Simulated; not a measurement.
According to DFT-r²SCAN with PAW potentials, Li in the dhcp (α-La type) structure (P6_3/mmc) relaxes to a = 3.091 Å, c = 10.137 Å. Li on 2a has 12 nearest neighbours from 3.09 Å (cuboctahedral); Li on 2c has 12 nearest neighbours from 3.09 Å (anticuboctahedral).

Electronic character: metallic (no gap).

The first step of the workflow began from a Materials Project structure, measured or hypothetical; the Crystallography Open Database files this formula in space group No. 194, but the cells were not matched. It is not the phase usual at ambient conditions (space group No. 229). The cell was relaxed with r²SCAN under the symmetry of its start; its stability against distortions is not shown here. Axis ratios of metals converge slowly with the k-mesh, so a and c are less sure than the volume.

Potentials: the later of the program's two PAW sets.
